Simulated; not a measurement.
In PBEsol (plane waves, PAW), Mn3GeN in the anti-perovskite structure (Pm-3m) relaxes to a = 3.716 Å. Ge has 12 nearest neighbours from 2.63 Å (cuboctahedral); N has 6 nearest neighbours from 1.86 Å (octahedral). Against the elements it lies at -0.30 eV/atom, with no fitted shifts.

Electronic character: metallic (no gap). The magnetic state found is ferromagnetic. The net moment is 0.42 μB per atom.

The bulk modulus is 2620 kbar.

The start of the workflow was typed in or built on a structure type; neither database checked (COD, Materials Project) lists it. Its standing as an ambient phase is unchecked. Symmetry was held in the PBEsol relaxation; whether a distortion lowers the energy is not shown. Magnetic state: ferromagnetic, chosen from 4 collinear starts compared on coarse meshes (ties went to the first, and starts can fall back to one state), not a proven ground state. The volume moved by -16 % from the start of the relaxation. No Hubbard U is applied. The references are the lowest solids computed at this level, not always the standard phases (solids in place of the gases). Scalar-relativistic: spin–orbit coupling is off unless named, which matters more the heavier the elements.

Potentials: the later of the program's two PAW sets.
